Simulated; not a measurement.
SnTeO3:
Space group R3c, hexagonal axes (No. 161); a = 5.332 Å, b = 5.332 Å, c = 27.927 Å, α = 90.00°, β = 90.00°, γ = 120.00°

```
atom  site  symmetry       x       y       z
----  ----  --------  ------  ------  ------
Sn      6a        3.  0.0000  0.0000  0.2826
Te      6a        3.  0.0000  0.0000  0.0432
O      18b         1  0.3222  0.0337  0.0749
```
(The calculation used a cell of 10 atoms; values per cell refer to that cell.)

Relaxed at zero pressure with the unnamed program at the r²SCAN level (PAW).

Problem. The volume is lowered by 9 % and shape and atoms relax at that volume. What pressure results, and how do the axes share the change?

Solution. 0.9 GPa; a -0.6 %, b -0.6 %, c -7.9 %; the energy rises by 5 meV/atom.

Problem. The gap sampled on the k-mesh is 2.72 eV before. And after?

Solution. 2.48 eV.

Problem. Give the new structure.

Solution. 
Space group R3c, hexagonal axes (No. 161); a = b = 5.3006 Å, c = 25.7190 Å, α = β = 90.00°, γ = 120.00°

```csv
atom,site,symmetry,x,y,z
Sn,6a,3.,0.0000,0.0000,0.2142
Te,6a,3.,0.0000,0.0000,0.4600
O,18b,1,0.3457,0.0414,0.2585
```

These coordinates use the opposite direction of the polar axis and another origin than the first table, so they can't be subtracted line by line; the atoms shift only slightly in fractional terms.

The phase is kept; no other phase was compared at this pressure. No dispersion correction was added, which can matter for the soft c axis.

The start of the workflow was typed in or built on a structure type; neither database checked (COD, Materials Project) lists it. Whether it is the stable phase at ambient conditions was not checked. The r²SCAN relaxation kept the symmetry of its start; whether a distortion lowers the energy is not shown. The volume moved by 82 % from the start of the relaxation. Spin–orbit coupling is left out wherever it is not named.

Potentials: the earlier of the program's two PAW sets. The files were generated under PBE; for other functionals the program regenerates the frozen cores, and for LDA and PBEsol the local potential too.
